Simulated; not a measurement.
HfN₄Si₂:
```xyz
7
Lattice="3.0229 0.0000 0.0000 -1.5114 2.6179 0.0000 0.0000 0.0000 40.0000" Properties=species:S:1:pos:R:3 pbc="T T F"
N      0.0000     1.7453    16.5821
Si     1.5114     0.8726    17.0478
N      1.5114     0.8726    18.7859
Hf     0.0000     0.0000    20.0000
N      0.0000     1.7453    21.2141
Si     0.0000     1.7453    22.9522
N      1.5114     0.8726    23.4179
```
Free-standing layer in the xy plane with vacuum along z and no interaction between images.

Relaxed with r²SCAN+D4. Special points in fractions of this cell's reciprocal vectors: Γ (0.000, 0.000, 0.000); M (0.500, 0.000, 0.000); K (0.333, 0.333, 0.000).

Q: List the band energies nearest the valence-band maximum at these points for DFT-r²SCAN+D4 with spin–orbit coupling with PAW potentials.

A: In eV from the valence-band maximum; about four levels below and three above (degenerate sets whole), none deeper than 8.9 eV; points with the same levels are listed once.

| k | below | above |
|---|---|---|
| Γ | -0.07 -0.07 0.00 0.00 | 3.51 3.51 4.32 4.32 |
| M | -0.72 -0.72 -0.55 -0.55 | 1.48 1.48 4.03 4.03 |
| K | -1.12 -1.12 -1.08 -1.08 | 5.17 5.17 5.23 5.23 |

Space group P-3m1 (MA2Z4 (octahedral core, outer Z over the far inner Z)-type). The layer was typed in or built on a layer type; whether it exists free-standing was not checked. Symmetry was held in the r²SCAN+D4 relaxation; its stability against distortions is not shown here. No spin polarisation was allowed.

Potentials: the later of the program's two PAW sets.
